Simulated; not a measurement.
Values for one crystal, relaxed and computed with DFT-PBE with PAW potentials; other levels are named.

```yaml
volume_per_atom: 14.35 Å³
electronic_character: metallic (no gap)
Density of states at the Fermi level: 0.24 states/eV per atom (mean over ±0.08 eV)
Formation energy from the elements (no fitted shifts): -0.56 eV/atom
```

Task: Pick the material that matches.
A. HgS, zinc blende
B. TiSi2, Cmcm (Ti on 4c, Si on 4c, Si on 4c)
C. ZrB2, P6/mmm (Zr on 1a, B on 2d)
D. ZrC, rock salt

Result: B, TiSi2, Cmcm (Ti on 4c, Si on 4c, Si on 4c)

The PBE relaxation kept the symmetry of its start. The run is not spin-polarised. The references are the lowest solids computed at this level, not always the standard phases.

Potentials: the later of the program's two PAW sets.
